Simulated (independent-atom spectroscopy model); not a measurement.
Angle-resolved photoemission from 3.4 nm SiO₂ on Al₂O₃

Calculated: angle-resolved photoelectron peak ratio of a uniform film on a substrate, with effective attenuation lengths from TPP-2M inelastic mean free paths (nominal band gaps) corrected for elastic scattering by the single-scattering albedo, Dirac-Hartree-Slater cross sections, magic-angle geometry in the dipole approximation. Angles are from the surface normal. Film SiO₂ (2.06 g/cm³) on Al₂O₃ (3.95 g/cm³), photon energy 1486.7 eV, peaks Si 2s (film) and Al 2s (substrate).

Attenuation lengths: 3.52 nm for the film peak in the film, 3.60 nm for the substrate peak in the film and 2.81 nm in the substrate.

The ratio is R = R∞·[1 − exp(−d/(L_f cos θ))]/exp(−d/(L_s cos θ)), with L_f and L_s the first two lengths and R∞ = 0.7030 the ratio of the bulk signals, which holds the third.

```
emission angle (°)  film/substrate ratio
                 0                  1.12
                10                  1.15
                20                  1.23
                30                  1.41
                40                  1.73
                45                  1.99
                50                  2.38
                55                  2.97
```
